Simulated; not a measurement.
Relaxed candidate structures of SnO:

A. P6₃/mmc (No. 194), hP4, NiAs type; a = 3.370 Å, b = 3.370 Å, c = 6.443 Å, α = 90.00°, β = 90.00°, γ = 120.00°; Sn 2a (0.000, 0.000, 0.000); O 2c (0.333, 0.667, 0.250)

B. P4₂/mmc (No. 131), tP4; a = b = 3.200 Å, c = 6.276 Å, α = β = γ = 90.00°; Sn 2c (0.000, 0.500, 0.000); O 2f (0.500, 0.500, 0.250)

C. P2₁/m (No. 11), mP8; a = 6.3536 Å, b = 3.4564 Å, c = 6.8743 Å, α = 90.00°, β = 113.97°, γ = 90.00°; Sn 2e (0.230, 0.250, 0.489); Sn 2e (0.737, 0.750, 0.002); O 2e (0.646, 0.250, 0.138); O 2e (0.008, 0.750, 0.348)

D. P4/nmm, origin choice 1 (No. 129), tP4, AFLOW prototype AB_tP4_129_a_c (B10, as in PbO); a = b = 3.8035 Å, c = 4.7460 Å, α = β = γ = 90.00°; Sn 2c (0.000, 0.500, 0.257); O 2b (0.500, 0.500, 0.500)

E. P3m1 (No. 156), hP2; a = 3.327 Å, b = 3.327 Å, c = 3.818 Å, α = 90.00°, β = 90.00°, γ = 120.00°; O 1a (0.000, 0.000, 0.890); Sn 1c (0.667, 0.333, 0.616)

Question: Put the candidates in order of energy per atom, lowest first, for PBEsol (plane waves to 420 eV, PAW, scalar-relativistic).

Answer: D (reference, the lowest among the structures calculated here), C (+0.08 eV/atom), B (+0.30 eV/atom), E (+0.32 eV/atom), A (+0.53 eV/atom)

Question: Give each candidate's band gap.

Answer: No gap: A, B, D. C: 0.91 eV (no spin-orbit coupling); E: 0.63 eV (no spin-orbit coupling).

Probably no minimum, since a slightly shaken restart fell lower: P6₃/mmc, hP4, NiAs type (by 0.44 eV/atom, to P2₁/m).  4 generated cells of layers, chains or molecules, poorly bound without dispersion, are left out. Each run could gain symmetry but not lose that of its start, so entries can be saddle points. From databases, or of a type measured for this composition: P4/nmm, tP4, AFLOW prototype AB_tP4_129_a_c (B10, as in PbO); the others are generated cells (placed on structure types, drawn at random, substituted or restacked) that were not matched to a known phase here. Energies are at zero temperature and pressure, without zero-point motion. The runs use different k-meshes, so differences are rounded accordingly. No spin polarisation in the result.
